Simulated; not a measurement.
## Property card for K3BrO

K3BrO:
```
CELL_PARAMETERS angstrom
      5.19101     0.00000     0.00000
      0.00000     5.19101     0.00000
      0.00000     0.00000     5.19101
ATOMIC_POSITIONS crystal
  K  0.00000 0.00000 0.50000
  K  0.50000 0.00000 0.00000
  K  0.00000 0.50000 0.00000
  Br 0.50000 0.50000 0.50000
  O  0.00000 0.00000 0.00000
```

Space group Pm-3m (No. 221), anti-perovskite; conventional cell a = 5.191 Å, b = 5.191 Å, c = 5.191 Å, α = 90.00°, β = 90.00°, γ = 90.00°.

Method: r²SCAN (plane waves, PAW). The cell and atoms are relaxed at this level. Other levels are named where they apply.

### Cell and energy

```yaml
volume_per_atom: 27.98 Å³
density: 2.53 g/cm³
Formation energy from the elements (no fitted shifts): -1.49 eV/atom
```

### Electronic structure

```yaml
band_gap: 1.36 eV (direct)
valence_band_maximum: at Γ
conduction_band_minimum: at Γ
electron_effective_mass: 0.39 mₑ (isotropic)
Electron effective mass with spin–orbit coupling: 0.39 mₑ (isotropic)
Hole effective mass, band 1 of 3 at the edge: 4.6 along [100], 4.6 along [110], 1.7 along [111] (mₑ)
Hole effective mass, band 2 of 3 at the edge: 4.6 along [100], 1.3 along [110], 1.7 along [111] (mₑ)
Hole effective mass, band 3 of 3 at the edge: 0.56 along [100], 0.80 along [110], 0.94 along [111] (mₑ)
Hole effective mass with spin–orbit coupling, band 1 of 2 at the edge: 4.5 along [100], 2.2 along [110], 1.7 along [111] (mₑ)
Hole effective mass with spin–orbit coupling, band 2 of 2 at the edge: 0.79 along [100], 0.95 along [110], 1.1 along [111] (mₑ)
HSE06 gap on the r²SCAN cell: 2.15 eV
Gap with spin–orbit coupling: 1.36 eV
```

### Mechanics

```yaml
Bulk modulus (Birch–Murnaghan fit): 22.6 GPa
Pressure derivative B′: 4.6
Elastic constants (relaxed ions, GPa): C11 = 51.0, C12 = 8.4, C44 = 11.0
mechanical_stability: stable (all eigenvalues of C positive)
hill_bulk_and_shear_moduli: 22.6 and 14.4 GPa
Young's modulus: 35.7 GPa
Poisson's ratio: 0.24
debye_temperature_from_the_elastic_constants: 259 K
```

### Charges

```yaml
bader_charges: K +0.80, Br -0.86, O -1.53 e
```

The workflow started from a Materials Project entry (that database holds measured and hypothetical structures alike); the Crystallography Open Database copy checked does not list it. Its standing as an ambient phase is unchecked. Symmetry was held in the r²SCAN relaxation; whether a distortion lowers the energy is not shown. The references are the lowest solids computed at this level, not always the standard phases (solids in place of the gases). Spin–orbit coupling is left out wherever it is not named.

Potentials: the later of the program's two PAW sets.
